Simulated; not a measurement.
**antiAuCu3-structured Eu₃Si**

Level of theory: DFT, PBE+U (U_eff = 6 eV on Eu 4f), scalar-relativistic, collinear spin; plane waves to 420 eV with PAW datasets, Γ-centred 6×6×6 mesh, 0.05 eV Gaussian smearing. The datasets are the program's generated set soft_2.

```
Eu Si
1.0
     5.00062    0.00000    0.00000
     0.00000    5.00062    0.00000
     0.00000    0.00000    5.00062
Eu Si
3 1
Direct
  0.00000 0.50000 0.50000
  0.50000 0.50000 0.00000
  0.50000 0.00000 0.50000
  0.00000 0.00000 0.00000
```

The cell came from substitution into a structure type; no database entry of this phase was matched, which doesn't show that none exists.

Magnetic state: ferromagnetic, site spin moments Eu 7.09; Si -0.18 μB.

The run above is the reference. The same cell was run again with other input settings; several of them aren't fit for production, so the rows show the settings' effect and aren't properties of the material.

| keys changed | outcome | ΔE (meV/atom) | P (GPa) | gap on the mesh (eV) | cell moment (μB) | largest force component (eV/Å) | SCF iterations | rough core-seconds | new warnings |
| --- | --- | --- | --- | --- | --- | --- | --- | --- | --- |
| none (reference) | converged | 0.0 | 0.0 | metal | 21.73 | 0.000 | – | – | – |

ΔE is the energy with the smearing extrapolated to zero. It is left out where the change alters the Hamiltonian or the spin treatment. The varied runs start from atomic densities (corrected by the program's trained start where that serves), with the default search for lower states unless a row changes it, while the reference went on from a saved state, so a magnet may end in another state whatever the setting.

(1) What happens with these changes: kpoints.mp_grid.shift: [0.5, 0.5, 0.5]?

(2) What happens with these changes: basis.ecutwfc: 420 → "350 eV"?

Answers:

(1) outcome converged, ΔE (meV/atom) 3.0, P (GPa) -0.1, gap on the mesh (eV) metal, cell moment (μB) 21.74, largest force component (eV/Å) 0.000, SCF iterations 13, rough core-seconds 30.

(2) outcome converged, ΔE (meV/atom) 4.1, P (GPa) 0.0, gap on the mesh (eV) metal, cell moment (μB) 21.73, largest force component (eV/Å) 0.000, SCF iterations 13, rough core-seconds 40, new warnings cutoff below recommended.

3 further runs (cut off, refused for memory, with changed atoms or starts, or in doubt) are left out.

Of the reference: These numbers lack spin–orbit coupling. The run wasn't fully tested for a lower electronic state. Site moments are of spin, integrated over atomic spheres. The moments were started parallel, and the real magnetic order may be another.
